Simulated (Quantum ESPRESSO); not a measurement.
## Band energies of GaSb

```
GaSb
1.0
    4.30904     0.00000     0.00000
   -2.15452     3.73174     0.00000
    0.00000     0.00000     7.09208
Ga Sb
2 2
Direct
  0.66667   0.33333   0.50038
  0.33333   0.66667   0.00038
  0.66667   0.33333   0.87452
  0.33333   0.66667   0.37452
```

norm-conserving PBE (stringent potentials; Quantum ESPRESSO, 114 Ry, without SOC); path ΓMKΓALHA,LM,KH; energies in eV from the valence-band maximum.

```csv
k (1/Å),point,band 40,band 41,band 42,band 43,band 44,band 45,band 46,band 47
0.00,Γ,-1.29,-1.29,-0.20,0.00,0.00,0.07,0.14,2.53
0.24,,-2.70,-2.01,-1.65,-0.50,-0.30,1.09,1.44,2.71
0.48,,-4.02,-3.88,-2.25,-1.34,-0.85,1.03,1.77,3.33
0.72,,-5.48,-3.99,-2.61,-2.21,-1.21,0.82,1.68,3.39
0.84,M,-5.76,-3.93,-2.66,-2.37,-1.25,0.79,1.66,3.37
1.08,,-5.86,-3.95,-3.25,-2.50,-2.15,2.25,2.28,2.92
1.33,K,-6.32,-4.26,-2.97,-2.97,-2.74,1.73,3.97,3.97
1.54,,-5.54,-3.91,-3.56,-2.37,-2.26,2.06,3.17,3.56
1.87,,-3.63,-3.55,-2.53,-1.08,-1.05,1.94,2.05,2.82
2.08,,-2.50,-1.82,-1.61,-0.42,-0.30,1.21,1.26,2.48
2.30,Γ,-1.29,-1.29,-0.20,0.00,0.00,0.07,0.14,2.53
2.63,,-3.20,-0.98,-0.98,-0.51,-0.51,0.52,1.10,3.07
2.74,A,-4.16,-0.76,-0.76,-0.76,-0.76,0.80,0.80,3.39
2.85,,-4.19,-1.13,-1.13,-0.83,-0.83,1.16,1.16,3.29
3.06,,-4.56,-2.19,-2.19,-1.28,-1.28,1.66,1.66,3.51
3.37,,-6.08,-2.32,-2.32,-1.94,-1.94,0.94,0.94,2.62
3.58,L,-6.62,-2.19,-2.19,-2.08,-2.08,0.74,0.74,2.27
3.78,,-6.62,-2.88,-2.88,-1.91,-1.91,1.19,1.19,2.86
4.07,H,-6.71,-3.65,-3.65,-1.75,-1.75,1.40,1.40,4.01
4.25,,-6.52,-3.40,-3.40,-1.86,-1.86,1.50,1.50,4.13
4.42,,-5.91,-2.78,-2.78,-2.13,-2.13,1.87,1.87,3.65
4.69,,-4.68,-2.23,-2.23,-1.59,-1.59,2.15,2.15,3.03
4.87,,-4.25,-1.53,-1.53,-0.98,-0.98,1.56,1.56,3.15
5.04,A,-4.16,-0.76,-0.76,-0.76,-0.76,0.80,0.80,3.39
5.04,L,-6.62,-2.19,-2.19,-2.08,-2.08,0.74,0.74,2.27
5.26,,-6.10,-3.36,-2.51,-1.94,-1.54,0.82,0.90,2.92
5.49,M,-5.76,-3.93,-2.66,-2.37,-1.25,0.79,1.66,3.37
5.49,K,-6.32,-4.26,-2.97,-2.97,-2.74,1.73,3.97,3.97
5.60,,-6.39,-4.22,-2.83,-2.82,-2.82,1.91,3.45,3.45
5.93,H,-6.71,-3.65,-3.65,-1.75,-1.75,1.40,1.40,4.01
```

The PBE gap is direct, 0.07 eV at Γ.

Spin-orbit coupling is left out, which matters for elements this heavy: edges can move by tenths of an eV. So small a PBE gap in heavy elements may be inverted, where one-shot corrections to single bands mislead.

Geometry relaxed with PBEsol.

This is not the ordinary phase of the substance; no match was found in the copy of COD used, and its stability was not checked.
